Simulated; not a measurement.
# ThRe3 in the AuCu3-type structure

Method: PBEsol, scalar-relativistic; no spin polarisation; PAW, 420 eV, 8×8×8 k-mesh, Gaussian smearing of 0.05 eV. The datasets are the program's generated set soft_2.

```xyz
4
Lattice="4.1443 0.0000 0.0000 0.0000 4.1443 0.0000 0.0000 0.0000 4.1443" Properties=species:S:1:pos:R:3 pbc="T T T"
Th    0.0000    0.0000    0.0000
Re    0.0000    2.0722    2.0722
Re    2.0722    2.0722    0.0000
Re    2.0722    0.0000    2.0722
```

The structure was built from a prototype; whether the compound forms in it isn't claimed.

The cell is relaxed to zero pressure at this level.

Path: Γ–X–M–Γ–R–X | R–M, with Γ = (0.000, 0.000, 0.000), X = (0.000, 0.500, 0.000), M = (0.500, 0.500, 0.000), R = (0.500, 0.500, 0.500) in reciprocal vectors of the calculation's cell.

Problem. Is it a metal or an insulator, and if it has a gap, where are the band edges on this path?

Solution. A metal: bands cross the Fermi level.

Bands as a text map, energy in eV from the Fermi level (dashes), each leg drawn with the same width:
```
  2.57 | **      *        * * *    *           *     
  2.25 |  ***     *      * **        **       * *    
  1.93 |  *  ****             **  **       *    **   
  1.61 |****     * *    * ******      *   *    *  *  
  1.29 |  **      * ** * * *   *      *          * * 
  0.96 |   *       *  * * *     *      * *      *   *
  0.64 |    *     ***   * **   ****    ***           
  0.32 |    ******* ** * *       *     *****     **  
  0.00 |-----****-********--------*---***--*----*****
 -0.32 |   *****************    ** ************* ****
 -0.64 |***    *** **  *  ********** ***** *  *****  
 -0.96 |  *   *   *  ** *  ** **  ********  *********
 -1.29 |   *   *** * *** **        * **  ***  ***  **
 -1.61 |    *   **  ******         ****  ** *********
 -1.93 |     * **********         *   **  **    *****
 -2.25 |      * ****   ***             * **       *  
 -2.57 |       *    *   *        *      ** *     **  
 -2.89 |     ************ *     *      *****    *  **
 -3.21 |     * ********* *       *** **  ***  **    *
 -3.54 |    ****** **  *  *    **   *     ****     * 
 -3.86 |   ** *   *     * **   *        *         *  
 -4.18 |**** *   *  **** *********      **       * **
 -4.50 |**  * ***  *      * **         *  **      *  
 -4.82 |   *    ***     *  *   *  *    ****     **   
 -5.14 |  *    *           ** *   *   *    *   **    
 -5.46 |**    *          *  **   * ***      ****     
 -5.79 |     *                  *                    
 -6.11 |                                             
        Γ      X      M      Γ      R      XR       M
```

With 57 valence electrons in the calculation's cell and no magnetic order, the bands, two electrons each, can't all be full or empty: band theory demands a metal. (Only strong correlation, outside this picture, could make a Mott insulator of it.)

For elements this heavy, spin–orbit coupling would shift levels and gaps; it isn't included here. A displaced or strained copy of the relaxed cell lay 0.8 meV/atom lower, so on this mesh the structure isn't a minimum; in a metal a finer mesh can change so small a difference.

Time and hardware: of two timed runs behind this (PBEsol single point; inputs of 4 atoms), the shorter needed 3.4 s of wall time and the longer 4.8 s, on 4 threads (processor not recorded). The program was a development build.
